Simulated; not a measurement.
Nb₂CS₂:
```
Nb2CS2
1.0
    3.28151     0.00000     0.00000
   -1.64075     2.84187     0.00000
    0.00000     0.00000     9.50939
Nb S C
2 2 1
Direct
  0.33333   0.66667   0.12529
  0.66667   0.33333   0.87471
  0.33333   0.66667   0.70230
  0.66667   0.33333   0.29770
  0.00000   0.00000   0.00000
```

Relaxed with PBE. Special points in fractions of this cell's reciprocal vectors: Γ (0.000, 0.000, 0.000); M (0.500, 0.000, 0.000); K (0.333, 0.333, 0.000); A (0.000, 0.000, 0.500); L (0.500, 0.000, 0.500); H (0.333, 0.333, 0.500).

Q: List the band energies nearest the Fermi level at these points for plane-wave PAW PBE.

A: In eV from the Fermi level; about four levels below and three above (degenerate sets whole), none deeper than 8.9 eV; points with the same levels are listed once.

```json
[
 {"k": "Γ", "below": "-0.80 -0.80 -0.31 -0.06 -0.06", "above": "1.40 1.40 2.14"},
 {"k": "M", "below": "-2.32 -2.23 -2.05 -1.30", "above": "1.43 1.87 2.50"},
 {"k": "K", "below": "-3.39 -3.39 -3.23 -3.23", "above": "0.69 0.84 0.84"},
 {"k": "A", "below": "-0.80 -0.80 -0.08 -0.08 -0.04", "above": "1.40 1.40 2.10"},
 {"k": "L", "below": "-2.34 -2.27 -2.04 -1.27", "above": "1.42 1.87 2.49"},
 {"k": "H", "below": "-3.44 -3.44 -3.17 -3.17", "above": "0.78 0.83 0.83"}
]
```

Space group P-3m1. The workflow started from an entry of the Crystallography Open Database (COD), which files this formula under 2 space groups. Whether it is the stable phase at ambient conditions was not checked. The cell was relaxed with PBE under the symmetry of its start; its stability against distortions is not shown here. No spin polarisation was allowed. A crystal of weakly bound layers computed without a dispersion correction: the cell and the soft elastic constants depend strongly on that. Spin–orbit coupling is left out wherever it is not named.

Potentials: the later of the program's two PAW sets.
